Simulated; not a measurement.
CrGe2N4:
```yaml
crystal:
  lattice:
    - [2.96399, 0.00000, 0.00000]
    - [-1.48200, 2.56689, 0.00000]
    - [0.00000, 0.00000, 41.00000]
  atoms:
    - { symbol: N, position: [0.33333, 0.66667, 0.41083] }
    - { symbol: Ge, position: [0.66667, 0.33333, 0.42682] }
    - { symbol: N, position: [0.66667, 0.33333, 0.47261] }
    - { symbol: Cr, position: [0.00000, 0.00000, 0.50000] }
    - { symbol: N, position: [0.66667, 0.33333, 0.52739] }
    - { symbol: Ge, position: [0.66667, 0.33333, 0.57318] }
    - { symbol: N, position: [0.33333, 0.66667, 0.58917] }
```
The layer is periodic in x and y and isolated along z.

Relaxed with PBE.

Problem. All from plane-wave PAW PBE, unless another level is named. Give the electron effective mass, in the valley at K.

Solution. 0.85 mₑ.

Problem. Give the electron affinity (Kohn–Sham).

Solution. 5.65 eV.

Problem. Give the gap with spin–orbit coupling.

Solution. 0.10 eV.

Space group P-6m2 (MA2Z4 (prismatic core, outer Z over the empty site)-type). The layer was typed in or built on a layer type; whether it exists free-standing was not checked. The PBE relaxation kept the symmetry of its start; its stability against distortions is not shown here. The workflow began spin-polarised and lost its moments. The cell computed holds one magnetic atom, so no antiferromagnetic order was within reach. Scalar-relativistic: spin–orbit coupling is off unless named, which matters more the heavier the elements.

Potentials: the later of the program's two PAW sets.
